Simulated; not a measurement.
The relaxed structure here is a generated cell of Zr: the first start was made by a random draw of sites in a space group, and the end was not matched to a known phase here, so it may be hypothetical. Known forms of Zr include space group No. 194.

One stationary structure of Zr. Computed with PBE (plane waves to 420 eV, PAW, scalar-relativistic).

```
CELL_PARAMETERS angstrom
      1.59603    -2.70700     0.00000
      1.59603     2.70700     0.00000
      0.00000     0.00000     8.08626
ATOMIC_POSITIONS crystal
  Zr 0.50000 0.50000 0.31853
  Zr 0.50000 0.50000 0.68147
  Zr 0.00000 0.00000 0.00000
```

Q: Find the space group and the Wyckoff positions (tolerance 0.01 Å).

A: Space group Cmmm (No. 65); a = 3.1921 Å, b = 5.4140 Å, c = 8.0863 Å, α = 90.00°, β = 90.00°, γ = 90.00°

| atom | site | symmetry | x | y | z |
|---|---|---|---|---|---|
| Zr | 4l | mm2 | 0.0000 | 0.5000 | 0.3185 |
| Zr | 2a | mmm | 0.0000 | 0.0000 | 0.0000 |

Q: Give the shortest distances between elements (the closest pairs, up to four, under 3.6 Å).

A: Zr–Zr 2.93 Å.

```json
{
 "volume_per_atom": "23.29 Å³",
 "band_gap": "no gap (metallic)",
 "Density of states at the Fermi level": "about 1.3 states/eV/atom (0.05 eV Fermi–Dirac broadening, 17×17×6 k-mesh)"
}
```

No spin polarisation in the result.

The run could not lower the symmetry of its start; a shaken copy of this end point relaxes with PBE to R-3m (No. 166), 0.11 eV/atom lower.
